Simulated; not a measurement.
Ru: collinear spin orders tried at one geometry (relaxed with PBE), each a single point on a coarse k-mesh and not all checked for lower states; arrows give the direction of each atom's spin.

A (↑):
```yaml
crystal:
  lattice:
    - [2.53655, 0.00000, 0.00000]
    - [-1.26828, 2.19672, 0.00000]
    - [0.00000, 0.00000, 26.00000]
  atoms:
    - { symbol: Ru, position: [0.00000, 0.00000, 0.50000] }
```

B (↑ ↓):
```yaml
crystal:
  lattice:
    - [2.53655, 0.00000, 0.00000]
    - [0.00000, 4.39344, 0.00000]
    - [0.00000, 0.00000, 26.00000]
  atoms:
    - { symbol: Ru, position: [0.00000, 0.00000, 0.50000] }
    - { symbol: Ru, position: [0.50000, 0.50000, 0.50000] }
```

**Question.** Order them by energy (lowest first) at the level PBE (plane waves, PAW).

**Answer.** A (0 meV/atom), B (42 meV/atom)

Space group P6/mmm (flat triangular-type). The layer was typed in or built on a layer type; whether it exists free-standing was not checked. It is flat by the symmetry kept. The cell was relaxed with PBE under the symmetry of its start; whether a distortion lowers the energy is not shown. The runs shown start from the spins given; the last run of the workflow is ferromagnetic, chosen from 2 collinear starts compared on coarse meshes (ties went to the first, and starts can fall back to one state), not a proven ground state.

Potentials: the later of the program's two PAW sets.
